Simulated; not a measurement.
Zr₂Si in space group I4/mcm (No. 140; Zr on 8h, Si on 4a), DFT-r²SCAN with PAW potentials, all energies at zero smearing, with the estimated change up to a 700 eV cutoff added, with one set of potentials and settings (totals compare only within such a set). Cell of 6 atoms (4 Zr, 2 Si): -18063.248 eV.

```json
[
 {"element": "Zr", "reference phase": "P6_3/mmc, 2 atoms in the cell", "E (eV/atom)": "-4195.0260"},
 {"element": "Si", "reference phase": "Fd-3m, 2 atoms in the cell", "E (eV/atom)": "-639.0667"}
]
```

Formation energy per atom, worked out: (-18063.248 − 4×(-4195.0260) − 2×(-639.0667))/6 = -0.835 eV/atom (-81 kJ per mol of atoms), at 0 K, without zero-point energy or fitted corrections.

The first step of the workflow began from a Materials Project structure, measured or hypothetical; the Crystallography Open Database files this formula in space group No. 140, but the cells were not matched. Whether it is the stable phase at ambient conditions was not checked. The r²SCAN relaxation kept the symmetry of its start; whether a distortion lowers the energy is not shown. No spin polarisation was allowed. The references are the lowest solids computed at this level, not always the standard phases.

Potentials: the later of the program's two PAW sets.
